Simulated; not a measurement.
BaAg2SnSe4:
Space group I222 (No. 23); a = 7.1523 Å, b = 7.7025 Å, c = 8.5480 Å, α = β = γ = 90.00°

```tsv
atom	site	symmetry	x	y	z
Ba	2a	222	0.0000	0.0000	0.0000
Ag	4j	..2	0.0000	0.5000	0.1780
Sn	2c	222	0.0000	0.0000	0.5000
Se	8k	1	0.2068	0.1921	0.3244
```
(The calculation used a cell of 8 atoms; values per cell refer to that cell.)

Relaxed at zero pressure with DFT-PBE with PAW potentials.

Task: The volume is raised by 9 % and shape and atoms relax at that volume. What pressure results, and how do the axes share the change?

Result: -1.6 GPa; a 0.3 %, b 6.2 %, c 2.3 %; the energy rises by 15 meV/atom.

Task: Give the new structure.

Result: 
Space group I222 (No. 23); a = 7.1744 Å, b = 8.1783 Å, c = 8.7483 Å, α = β = γ = 90.00°

```tsv
atom	site	symmetry	x	y	z
Ba	2a	222	0.0000	0.0000	0.0000
Ag	4j	..2	0.0000	0.5000	0.1728
Sn	2c	222	0.0000	0.0000	0.5000
Se	8k	1	0.2079	0.1782	0.3239
```

The phase is kept; no other phase was compared at this pressure.

The workflow started from a Materials Project entry (that database holds measured and hypothetical structures alike); the Crystallography Open Database files this formula in space group No. 23, but the cells were not matched. Whether it is the stable phase at ambient conditions was not checked. Symmetry was held in the PBE relaxation; its stability against distortions is not shown here. The run is not spin-polarised. Scalar-relativistic: spin–orbit coupling is off unless named, which matters more the heavier the elements.

Potentials: the later of the program's two PAW sets.
